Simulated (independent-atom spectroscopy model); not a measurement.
Calculated thin-foil intensities (RBEB ionisation, xraylib yields and rates) for an ideal detector. Only a fixed set of main lines is modelled (Kα, Kβ; from Sc Lℓ, Lη, Lα, Lβ1-4,6,15, Lγ1-3; from Gd Mα and Mβ, which are rough), and Siegbahn partners within 80 eV are merged at their weighted mean. Lines under 0.5 % are left out. Conditions: 60 keV beam, spectrum up to 20 keV.

Question: Every element of the compound shows at least one peak. Which elements are present, and in what ratio?

```tsv
energy (keV)	relative intensity
0.678	4.3
0.693	1.1
0.776	49.2
0.791	14.1
0.866	2.7
3.045	3.7
3.272	1.2
3.443	100.0
3.663	42.0
3.734	17.4
3.792	0.76
3.905	11.8
4.132	5.1
4.376	3.4
6.925	45.1
7.649	6.1
```

In this model the signal per atom, relative to the largest, is 0.984 for the peak at 0.776, 1.00 for the peak at 3.443.

Answer: CoSn₂. Assignments: 0.678 Co Lℓ, 0.693 Co Lη, 0.776 Co Lα1,2, 0.791 Co Lβ1, 0.866 Co Lβ3,4, 3.045 Sn Lℓ, 3.272 Sn Lη, 3.443 Sn Lα1,2, 3.663 Sn Lβ1, 3.734 Sn Lβ3,4, 3.792 Sn Lβ6, 3.905 Sn Lβ2,15, 4.132 Sn Lγ1, 4.376 Sn Lγ2,3, 6.925 Co Kα1,2, 7.649 Co Kβ1,3. Intensity over signal per atom gives Co 49.2/0.984 ≈ 50, Sn 100.0/1.00 ≈ 100, in the ratio 1 : 2.
